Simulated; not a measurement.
## Ba2Na3: balancing the decomposition

All numbers below come from DFT PBE, scalar-relativistic, plane waves, PAW. All cells share a 420 eV cutoff and Γ-centred k meshes spaced at most about 0.3 Å⁻¹ (about 0.25 or finer for metals, 2π included). No spin polarisation.

Energies over the elements count from the elements' standard structures at the same level, with no fitted energy shifts.

All energies are static (0 K, no zero-point motion).

A trial structure of Ba2Na3 (reached from: random cell; relaxed: space group Pm-3m (No. 221), a = 6.708 Å) has a formation energy of 0.426 eV/atom. At its composition the lowest mixture among the elements and 3 reference phases computed alike (others may be missing) consists of these:

```tsv
phase	source	ΔE_f (eV/atom)
BaNa (Fd-3m)	Materials Project	-0.025
BaNa2 (P6_3/mmc)	COD	-0.023
```

Task: Write the balanced decomposition and find its energy per atom, per formula unit and per mole of formula units.

Result: Balancing Ba and Na gives Ba2Na3 → BaNa + BaNa2. The left side holds 5 atoms, and the products take 2/5 (BaNa) and 3/5 (BaNa2) of them. The mixture therefore lies at 2/5 × (-0.025) + 3/5 × (-0.023) = -0.024 eV/atom. The reaction energy is -0.024 − (0.426) = -0.450 eV/atom. Times 5 atoms that is -2.250 eV per Ba2Na3, and times 96.485 it is -217 kJ per mole of Ba2Na3. Decomposition is downhill, so the trial structure is unstable against this mixture.
